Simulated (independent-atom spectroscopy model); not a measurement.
CaNi₄Sn₂: X-ray fluorescence

Material: CaNi₄Sn₂, density 7.469 g/cm³ (from a DFT-relaxed cell). Calculated with the Sherman equation for a thick sample under monochromatic light: primary fluorescence only, ideal detector. Only a fixed set of main lines is modelled (Kα, Kβ; from Sc Lℓ, Lη, Lα, Lβ1-4,6,15, Lγ1-3; from Gd Mα and Mβ, which are rough), and Siegbahn partners within 80 eV are merged at their weighted mean. Lines under 1 keV or 0.3 % are left out.

Input settings:

```yaml
task: "xrf"
elements: ["Ca", "Ni", "Sn"]
counts: [1, 4, 2]
density: 7.469   # g/cm^3
photon_energy: 40.0   # keV
incidence_angle: 60   # deg
take_off_angle: 40   # deg
```

Conditions: 40 keV photons, incidence 60°, take-off 40° from the surface.

```csv
energy (keV),assignment,relative intensity,depth (μm)
3.443,"Sn Lα1,2",0.43,1.9
7.472,"Ni Kα1,2",2.2,4.5
8.265,"Ni Kβ1,3",0.38,5.8
25.044,Sn Kα2,52.6,39
25.271,Sn Kα1,100.0,39
28.471,"Sn Kβ1,3",34.0,48
29.111,Sn Kβ2,6.6,49
```

The depth is the 1/e sampling depth of each line in this geometry.

No peak is listed for Ca: its lines are not excited, lie outside the range or fall under the cut.
